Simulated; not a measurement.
Here is the system:

GdCd:
```xyz
2
Lattice="3.7587 0.0000 0.0000 0.0000 3.7587 0.0000 0.0000 0.0000 3.7587" Properties=species:S:1:pos:R:3 pbc="T T T"
Gd     1.8793     1.8793     1.8793
Cd     0.0000     0.0000     0.0000
```
The run is spin-polarised.

This is the r²SCAN-relaxed structure.

Question: All from DFT-r²SCAN with PAW potentials, unless another level is named. Predict the Bader charges.

Answer: Gd +1.19, Cd -1.19 e.

Space group Pm-3m (CsCl type). The first step of the workflow began from a Materials Project structure, measured or hypothetical; the Crystallography Open Database copy checked does not list it. Its standing as an ambient phase is unchecked. Symmetry was held in the r²SCAN relaxation; its stability against distortions is not shown here. Spin order of the final state: ferromagnetic, chosen from 4 collinear starts compared on coarse meshes (ties went to the first, and starts can fall back to one state), not a proven ground state. The 4f shell is in the valence, and the state reached may lie above the lowest one. Other orbital occupations within this spin state were not tried. No Hubbard U is applied. Scalar-relativistic: spin–orbit coupling is off unless named, which matters more the heavier the elements.

Potentials: the later of the program's two PAW sets.
